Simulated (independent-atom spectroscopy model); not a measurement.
**Electron backscattering and penetration of BaLuCo₄O₇**

Material: BaLuCo₄O₇, density 6.134 g/cm³ (from a DFT-relaxed cell). Monte Carlo simulation with 6000 electron tracks, free-atom Dirac elastic cross sections and the Joy-Luo stopping power; no straggling, secondaries or channelling.

Beam tilt 70° from the normal.

```
beam (keV)  backscatter coefficient  mean exit energy / beam energy  depth holding 99 % of tracks (nm)  median deposition depth (nm)  radius holding 90 % of exits (nm)
         3                     0.56                            0.77                                 66                            14                                 41
        15                     0.60                            0.82                                810                           200                                480
        30                     0.62                            0.84                               2500                           660                               1400
```

Run: 0.96 s of CPU time on 1 thread of Intel(R) Xeon(R) Processor @ 2.60GHz (shared host), peak memory 0.87 GiB.
